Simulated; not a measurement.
Data:

TaC:
```cif
data_C4Ta4
_chemical_formula_sum 'Ta4 C4'
_space_group_name_H-M_alt 'Fm-3m'
_space_group_IT_number 225
_space_group_name_Hall '-F 4 2 3'
_cell_length_a 4.43951
_cell_length_b 4.43951
_cell_length_c 4.43951
_cell_angle_alpha 90.000
_cell_angle_beta 90.000
_cell_angle_gamma 90.000
loop_
_atom_site_label
_atom_site_type_symbol
_atom_site_symmetry_multiplicity
_atom_site_Wyckoff_symbol
_atom_site_fract_x
_atom_site_fract_y
_atom_site_fract_z
_atom_site_occupancy
Ta1 Ta 4 a 0.00000 0.00000 0.00000 1
C1 C 4 b 0.50000 0.50000 0.50000 1
```
(The calculation used a cell of 2 atoms; values per cell refer to that cell.)

This is the PBEsol-relaxed structure.

All from DFT-PBEsol with PAW potentials, unless another level is named. Give the highest zone-centre frequency.

563 cm⁻¹.

Predict the Poisson's ratio.

0.22.

The cell was relaxed with PBEsol under the symmetry of its start. No spin polarisation was allowed. As this level gives no gap, phonon frequencies hold no LO–TO term and depend on the k-mesh and smearing (Fermi–Dirac, 0.1 eV here). Scalar-relativistic: spin–orbit coupling is off unless named, which matters more the heavier the elements.

Potentials: the earlier of the program's two PAW sets. The files were generated under PBE; for other functionals the program regenerates the frozen cores, and for LDA and PBEsol the local potential too.
